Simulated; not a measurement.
## ZrN: from a starting cell to a relaxed one

The start is a generated cell, ZrN built in the FeSi structure type. The cell and all atomic positions are relaxed at zero pressure with PBE (plane waves to 420 eV, PAW, scalar-relativistic). The first steps use a coarse 5×5×5 k-mesh.

Input geometry:
```
CELL_PARAMETERS angstrom
      4.67788     0.00000     0.00000
      0.00000     4.67788     0.00000
      0.00000     0.00000     4.67788
ATOMIC_POSITIONS crystal
  Zr 0.13652 0.13652 0.13652
  Zr 0.63652 0.36348 0.86348
  Zr 0.86348 0.63652 0.36348
  Zr 0.36348 0.86348 0.63652
  N  0.84240 0.84240 0.84240
  N  0.34240 0.65760 0.15760
  N  0.15760 0.34240 0.65760
  N  0.65760 0.15760 0.34240
```

How large is the pressure on the unrelaxed cell, and of which sign?

-6 GPa (negative: the cell is under tension).

How does the volume change?

-5.2 %, from 12.80 to 12.13 Å³/atom.

How do the shortest distances between atoms change?

The closest pairs of elements (up to four, under 3.6 Å), start → end: N–Zr 2.38 → 2.30 Å; Zr–Zr 2.87 → 3.25 Å; N–N 2.90 → 3.25 Å.

Final values are on a 17×17×17 k-mesh of the relaxed cell. No spin polarisation in the result. The relaxed primitive cell holds an odd number of electrons. A magnetic state may lie lower.

The run could not lose the symmetry of its start; a randomly shaken copy of 4 atoms returns to this structure.
